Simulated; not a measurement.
SrO (rock salt, Fm-3m) at seven volumes, LDA (plane waves, PAW), scaled uniformly. One row is withheld.

```tsv
V (Å³/atom)	P (GPa)
14.778	12.17
15.265	7.42
15.752	?
16.239	0.00
16.726	-2.89
17.213	-5.33
17.701	-7.40
```

**Question.** Fit the shown pressures and predict the withheld one.

**Answer.** P = (3/2)B₀(x^(7/2) − x^(5/2))[1 + (3/4)(B′ − 4)(x − 1)] with x = (V₀/V)^(2/3). Least squares on the six rows gives V₀ = 16.239 Å³/atom, B₀ = 104 GPa, B′ = 4.52. At V = 15.752, x = 1.0205 and P = 3.39 GPa. The run itself gave 3.40 GPa.

The cell was relaxed with LDA under the symmetry of its start; phonons on a q-mesh show no instability.

Potentials: the earlier of the program's two PAW sets. The files were generated under PBE; for other functionals the program regenerates the frozen cores, and for LDA and PBEsol the local potential too.
